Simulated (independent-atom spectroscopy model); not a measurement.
Simulated for a thin foil from relativistic binary-encounter-Bethe cross sections with tabulated yields, Coster-Kronig feeding and branching; no absorption or detector response. Only a fixed set of main lines is modelled (Kα, Kβ; from Sc Lℓ, Lη, Lα, Lβ1-4,6,15, Lγ1-3; from Gd Mα and Mβ, which are rough), and Siegbahn partners within 80 eV are merged at their weighted mean. Lines under 0.5 % are left out. Conditions: 60 keV beam, spectrum up to 40 keV.

Task: Every element of the compound shows at least one peak. Which elements are present, and in what ratio?

```
energy (keV)  relative intensity
       0.525               100.0
       2.307                27.3
       2.464                 1.7
       4.633                 1.9
       5.146                0.57
       5.228                48.1
       5.722                20.7
       5.723                 3.1
       5.829                 4.6
       6.090                 7.9
       6.604                 3.5
       6.894                 1.8
      36.847                0.56
      37.361                 1.0
```

In this model the signal per atom, relative to the largest, is 0.610 for the peak at 0.525, 1.00 for the peak at 2.307, 0.879 for the peak at 5.228.

Result: Nd₂SO₆. Assignments: 0.525 O Kα1,2, 2.307 S Kα1,2, 2.464 S Kβ1,3, 4.633 Nd Lℓ, 5.146 Nd Lη, 5.228 Nd Lα1,2, 5.722 Nd Lβ1, 5.723 Nd Lβ4, 5.829 Nd Lβ3, 6.090 Nd Lβ2,15, 6.604 Nd Lγ1, 6.894 Nd Lγ2,3, 36.847 Nd Kα2, 37.361 Nd Kα1. Intensity over signal per atom gives O 100.0/0.610 ≈ 160, S 27.3/1.00 ≈ 27, Nd 48.1/0.879 ≈ 55, in the ratio 6 : 1 : 2.
